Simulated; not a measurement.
Input file for the program:

Input:
```yaml
crystal:
  lattice:
    - [3.4956720571, 0.0, 0.0]
    - [0.0, 3.4956720571, 0.0]
    - [0.0, 0.0, 6.1113575843]
  atoms:
    - { symbol: Pt, position: [0.5, 0.0, 0.5] }
    - { symbol: Pt, position: [0.0, 0.5, 0.0] }
    - { symbol: S, position: [0.0, 0.0, 0.75] }
    - { symbol: S, position: [0.0, 0.0, 0.25] }
kpoints:
  mp_grid: { grid: [8, 8, 5] }
  band_path:
    path:
      - [[0.0, 0.0, 0.0], [0.0, 0.5, 0.0], [0.5, 0.5, 0.0], [0.0, 0.0, 0.0], [0.0, 0.0, 0.5], [0.0, 0.5, 0.5], [0.5, 0.5, 0.5], [0.0, 0.0, 0.5]]  # Γ-X-M-Γ-Z-R-A-Z
      - [[0.0, 0.5, 0.0], [0.0, 0.5, 0.5]]  # X-R
      - [[0.5, 0.5, 0.0], [0.5, 0.5, 0.5]]  # M-A
      - [VBM, CBM]
    npoints: 12
hamiltonian:
  xc: r2scan
  pseudopotentials: { paw: { folder: ./paw }, kind: paw }
scf:
  n_extra_bands: 8
  convergence: { dr2_threshold: 0.0000000001 }
  occupations: { method: fixed }
checkpoint: { write: static.run }
output:
  forces: true
  stress: true
  eigenvalues: true
  cutoff_correction: 700 eV
  dos:
    e_range: [-15.0, 12.0]
    de: 0.05
    nscf_kmesh: { grid: [12, 12, 7] }
    projected: { site_lists: { cell: [Pt, S] } }
```

Output (shortened):

```
Pseudopotential: Pt, paw, valence charge 18
Pseudopotential: S, paw, valence charge 6
Functional definition: r2SCAN
Crystal: 4 atoms, lattice volume = 74.679 Å³
Basis set: ecut = 500 eV, 1871 PW (Γ), exchange–correlation on 108×108×180 points (64 copies of the dense FFT grid, shifted against one another)
Bands: 32, of which v1, the nominal top of the filled ones, is band 24 counted from 1 (23 counted from 0)
Symmetry: 16 space group operations
Space group: P42/mmc (ITA 131), of the structure as read, at distance tolerance 4.2e-5 Å
k-points: 45 of 320
iter 1 solved again at ethr=2.94e-3 eV; its pass at ethr=3.10e-3 eV (dr2=1.41e0 eV) is discarded
SCF iter   1: F=—  HF=-26890.319689 eV  |F-HF|=—  |Δ(HF+E_count)|=         —  Δρ=6.47e-2  dr2=1.42e0  dr2_τ=1.71e-1  ethr=2.94e-3  ⟨swp⟩=1.0  Hψ=7352  notcnv=0  defer=239
preconditioner: auto → none
SCF iter   2: F=—  HF=-26890.356825 eV  |F-HF|=—  |Δ(HF+E_count)|=   3.71e-2  Δρ=3.12e-2  dr2=4.49e-1  dr2_τ=1.09e-1  ethr=2.94e-3  ⟨swp⟩=2.7  Hψ=2240  notcnv=0  defer=255
SCF iter   3: F=—  HF=-26890.327423 eV  |F-HF|=—  |Δ(HF+E_count)|=   2.94e-2  Δρ=1.91e-2  dr2=1.56e-1  dr2_τ=2.47e-2  ethr=9.35e-4  ⟨swp⟩=2.7  Hψ=2464  notcnv=0  defer=266
SCF iter   4: F=—  HF=-26890.316149 eV  |F-HF|=—  |Δ(HF+E_count)|=   1.13e-2  Δρ=2.32e-3  dr2=1.47e-3  dr2_τ=2.24e-4  ethr=3.26e-4  ⟨swp⟩=2.2  Hψ=2003  notcnv=0  defer=266
SCF iter   5: F=—  HF=-26890.316296 eV  |F-HF|=—  |Δ(HF+E_count)|=   1.46e-4  Δρ=3.97e-4  dr2=3.66e-5  dr2_τ=6.23e-6  ethr=3.07e-6  ⟨swp⟩=2.1  Hψ=2264  notcnv=0  defer=270
SCF iter   6: F=—  HF=-26890.316313 eV  |F-HF|=—  |Δ(HF+E_count)|=   1.72e-5  Δρ=4.70e-5  dr2=5.28e-7  dr2_τ=1.11e-7  ethr=7.64e-8  ⟨swp⟩=2.4  Hψ=2402  notcnv=0  defer=210
SCF iter   7: F=—  HF=-26890.316312 eV  |F-HF|=—  |Δ(HF+E_count)|=   5.66e-7  Δρ=8.21e-6  dr2=2.69e-8  dr2_τ=1.55e-8  ethr=1.10e-9  ⟨swp⟩=2.1  Hψ=2312  notcnv=0  defer=147
SCF iter   8: F=—  HF=-26890.316312 eV  |F-HF|=—  |Δ(HF+E_count)|=   7.56e-9  Δρ=1.28e-6  dr2=5.62e-10  dr2_τ=1.21e-10  ethr=5.61e-11  ⟨swp⟩=2.8  Hψ=2412  notcnv=0  defer=147
SCF iter   9: F=-26890.316312 eV  HF=-26890.316312 eV  |F-HF|=7.28e-12  |Δ(HF+E_count)|=  7.28e-11  Δρ=1.81e-7  dr2=1.26e-11  dr2_τ=3.22e-12  ethr=1.00e-12  ⟨swp⟩=12.6  Hψ=8690  notcnv=0
SCF 1 converged in 9 iterations: F = -26890.316312 eV  dr2 = 1.26e-11
NSCF: frozen V_eff on 40 k-points
NSCF: frozen V_eff on 40 k-points
NSCF: frozen V_eff on 40 k-points
NSCF: frozen V_eff on 40 k-points
NSCF: frozen V_eff on 17 k-points
NSCF: frozen V_eff on 5 k-points
NSCF: frozen V_eff on 16 k-points
NSCF: frozen V_eff on 16 k-points
NSCF: frozen V_eff on 5 k-points
NSCF: frozen V_eff on 124 k-points
NSCF: frozen V_eff on 112 k-points
SCF converged after 9 iterations
Free energy (F): -26890.316312 eV
Harris-Foulkes:  -26890.316312 eV  (|F-HF|=7.28e-12)
Internal energy: -26890.316312 eV  (E = F + TS)
E sigma→0 (E₀):  -26890.316312 eV
Estimated correction to a cutoff of 700 eV: -0.004739 eV
Fermi energy:    11.931343 eV
--- Per-component energies (eV) ---
  E_band       = -629.578442
  E_kinetic    = 1410.554901
  E_local      = -4810.411136  (includes V_loc(G=0)·N_el)
  E_nonlocal   = 478.024470
  E_hartree    = 1854.132890
  E_xc         = -609.939651
  E_vxc        = -780.623949  (∫ρ·V_xc dr)
  E_paw        = -20254.478221  (= ΣΔE_a)
  E_vpaw       = -684.037595  (= ΣTr[D̂ρ^β])
  E_aug_tail   = 0.001493  (compensation charges beyond the density's cutoff)
  E_vtau       = 48.647525  (kinetic-family band-sum trace: ∫τ·v_τ [+ j·A + Jᵃ·Aᵃ] dr)
  E_ewald      = -4957.518290
  E_core_change = -0.682767  (= ΣΔE_core)
  E_smearing   =  0.000000  (= −TS)
  E_closure    = 0.000000  (closes the sum)
  Σ components = -26890.316312   (vs F -26890.316312, Δ=0.00e0)
  [band-id]    e_kinetic+e_local+e_nonlocal+2·e_hartree+e_vxc+e_vpaw+e_augmentation_tail+e_vtau = -629.578511   (vs E_band -629.578442, Δ=-6.94e-5)
--- Forces (eV/Å), atoms counted from 1 ---
  atom   1  Pt     0.00000000     0.00000000     0.00000000
  atom   2  Pt     0.00000000     0.00000000     0.00000000
  atom   3  S      0.00000000     0.00000000     0.00000000
  atom   4  S      0.00000000     0.00000000     0.00000000
  max |Σ_I F_I| component: 1.67e-16 eV/Å
--- Stress (GPa, compression-positive) ---
       -0.000871       0.000000       0.000000
        0.000000      -0.000871       0.000000
        0.000000       0.000000      -0.003826
  P = ⅓ Tr σ = -0.0019 GPa (-0.019 kbar)
--- Band table (eV; the first three rows and the last of 45) ---
  k-point 0: bands = ["-88.2336", "-88.2335", "-42.1060", "-42.1060", "-42.0181", "-42.0070", "-41.2576", "-41.2576", "-4.0121", "-1.7791", "2.9454", "5.5854", "5.5854", "7.6366", "8.6088", "9.0360", "9.1878", "9.1878", "9.7738", "9.7738", "9.7871", …
  k-point 1: bands = ["-88.2336", "-88.2335", "-42.1060", "-42.1060", "-42.0171", "-42.0081", "-41.2576", "-41.2576", "-3.8663", "-2.1212", "3.4969", "5.6098", "5.6098", "7.3087", "8.6855", "8.6855", "8.6941", "8.9406", "9.8162", "9.9297", "10.0738", …
  k-point 2: bands = ["-88.2336", "-88.2336", "-42.1060", "-42.1060", "-42.0143", "-42.0109", "-41.2576", "-41.2576", "-3.4448", "-2.8080", "4.7728", "5.6523", "5.6523", "6.2236", "8.2897", "8.2897", "8.8775", "8.9232", "9.7388", "9.8500", "9.8935", "9.9919", …
  k-point 44: bands = ["-88.2330", "-88.2330", "-42.1289", "-42.1270", "-42.0086", "-42.0086", "-41.2709", "-41.2700", "-2.1868", "-2.1294", "5.2803", "5.2803", "6.0364", "6.2642", "6.4122", "6.4122", "8.8779", "9.3191", "9.5089", "9.5089", "10.7315", …
```

Cost: roughly 60 core-seconds on shared cores.

Space group P4_2/mmc. The workflow started from a Materials Project entry (that database holds measured and hypothetical structures alike); the Crystallography Open Database files this formula in space group No. 131, but the cells were not matched. Its standing as an ambient phase is unchecked. Symmetry was held in the r²SCAN relaxation; whether a distortion lowers the energy is not shown. The run is not spin-polarised. Spin–orbit coupling is left out wherever it is not named.

Potentials: the earlier of the program's two PAW sets. The files were generated under PBE; for other functionals the program regenerates the frozen cores, and for LDA and PBEsol the local potential too.

The program is a plane-wave DFT code.
